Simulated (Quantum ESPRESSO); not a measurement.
Field gradients of AlGaN$_{2}$ from PBE PAW (JTH datasets; density from pw.x of a modified build of Quantum ESPRESSO, gradients reconstructed from it by a script), 25 Ha, k-mesh 8×8×5 through Γ:

```
CELL_PARAMETERS angstrom
      3.14528     0.00000     0.00000
     -1.57264     2.72389     0.00000
      0.00000     0.00000     5.09689
ATOMIC_POSITIONS crystal
  Al 0.00000 0.00000 0.99926
  Ga 0.66667 0.33333 0.49717
  N  0.66667 0.33333 0.11965
  N  0.00000 0.00000 0.62816
```
The cell was made here from a computed Materials Project entry: N3 and its equivalents moved by 0.04 Å along (0.00, 0.00, 1.00), space group kept. The parent is AlGaN2 in P3m1; whether this form has been observed was not checked. Stability against distortions was not tested.

Vzz is the sum of three terms, each taken along its main axis: the smooth valence density, the ions (nucleus and frozen core) with the augmentation charges of all other spheres, and the all-electron minus smooth density in the atom's own sphere. The split hangs on the datasets.  Cores are frozen. Against all-electron runs on small test molecules, this scheme's |Vzz| missed by −8 % on Ga, under 1 % on N.

```
site         smooth valence density  ions and other spheres  own sphere  Vzz (a.u.)
-----------  ----------------------  ----------------------  ----------  ----------
Ga (atom 2)                   0.019                  -0.020           …           …
N1 (atom 3)                  -0.003                   0.083           …           …
N2 (atom 4)                  -0.010                  -0.057           …           …
```

**Question.** Complete the blanks.

**Answer.** 
- Ga (atom 2), own sphere: -0.049
- Ga (atom 2), Vzz (a.u.): -0.049
- N1 (atom 3), own sphere: 0.095
- N1 (atom 3), Vzz (a.u.): 0.175
- N2 (atom 4), own sphere: -0.084
- N2 (atom 4), Vzz (a.u.): -0.152
